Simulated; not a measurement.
According to PBE in a plane-wave PAW code, AlN in the hexagonal phase (P6_3mc; Al on 2a, Al on 2b, N on 2a, N on 2b) relaxes to a = 3.121 Å, c = 10.112 Å. Al on 2a has 4 nearest neighbours from 1.90 Å (tetrahedral); Al on 2b has 4 nearest neighbours from 1.90 Å (tetrahedral); N on 2a has 4 nearest neighbours from 1.91 Å (tetrahedral); N on 2b has 4 nearest neighbours from 1.90 Å (tetrahedral). Against the elements it lies at -1.35 eV/atom, with no fitted shifts.

The Kohn–Sham gap is 4.00 eV (direct). The valence maximum lies at Γ and the conduction minimum at Γ. The screened hybrid HSE06 puts the gap at 5.26 eV. The electron mass is 0.28 mₑ (isotropic). The hole mass is 0.24, 4.6, 4.6 mₑ (principal values).

An equation-of-state fit gives a bulk modulus of 193 GPa. The relaxed-ion elastic constants in GPa are C11 = 369, C12 = 133, C13 = 84.2, C33 = 396, C44 = 106. The elastic constants imply a Debye temperature near 922 K. Perturbation theory gives ε∞ = 4.56 (xx = yy), 4.68 (zz). Letting the ions move raises it to ε0 = 8.50 (xx = yy), 9.20 (zz). Born charges are Al +2.54 to +2.59, N -2.56 e. The phonon dispersion is stable (no imaginary branch). Without the LO–TO term the highest mode at Γ lies at 813 cm⁻¹. Bader charges are Al +2.42 to +2.43, N -2.43 e.

The cell is a constructed one: a structure type filled with these elements. Its sites differ from those of the usual phase in this space group: another stacking or structure type. The PBE relaxation kept the symmetry of its start. The references are the lowest solids computed at this level, not always the standard phases (solids in place of the gases).

Potentials: the later of the program's two PAW sets.
